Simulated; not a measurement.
CsSnBr₃ (cubic perovskite)

```yaml
crystal:
  lattice:
    - [5.89624, 0.00000, 0.00000]
    - [0.00000, 5.89624, 0.00000]
    - [0.00000, 0.00000, 5.89624]
  atoms:
    - { symbol: Cs, position: [0.00000, 0.00000, 0.00000] }
    - { symbol: Sn, position: [0.50000, 0.50000, 0.50000] }
    - { symbol: Br, position: [0.00000, 0.50000, 0.50000] }
    - { symbol: Br, position: [0.50000, 0.50000, 0.00000] }
    - { symbol: Br, position: [0.50000, 0.00000, 0.50000] }
```

In each cell atom 5 (Br, nearest neighbour Sn at 2.948 Å; its periodic images, 5.9 Å or more away, move with it) moves by s·(0.577, 0.577, 0.577) (along Cartesian [111]), the rest being held.

The numbers are results of PBE (plane waves to 420 eV, PAW, scalar-relativistic), not measurements. k mesh 5×5×5 (Γ-centred), Fermi-Dirac smearing 0.05 eV. E stands for the smeared free energy. CsSnBr3 was placed on the cubic-perovskite prototype; in this space group it isn't among the measured cells at hand, so whether it has been observed is unchecked. CsSnBr3 was relaxed with its symmetry unable to fall. The PAW data are the program's earlier set. ΔE is measured from the undisplaced structure.

| s (Å) | ΔE (meV/cell) |
|---|---|
| -0.290 | 21.4 |
| -0.232 | 12.9 |
| -0.174 | 6.9 |
| -0.116 | 2.9 |
| -0.058 | 0.7 |
| 0.000 | 0.0 |
| 0.058 | 0.7 |
| 0.116 | 2.9 |
| 0.174 | 6.9 |
| 0.232 | 12.9 |
| 0.290 | 21.4 |

Task: What force constant k = d²E/ds² at s = 0 does the table give?

Result: 0.4 eV/Å². It is the second difference of the nearest points, corrected with the next pair.

Task: With k = 0.42 eV/Å² from the forces, is the well harmonic out to s = 0.290 Å?

Result: ½ks² = 17.7 meV/cell against the computed 21.4 meV/cell, so the well is stiffer than harmonic there.

(For displaced atoms, the force is minus the slope of the energy, and its curvature is a force constant, which sets phonon frequencies.)
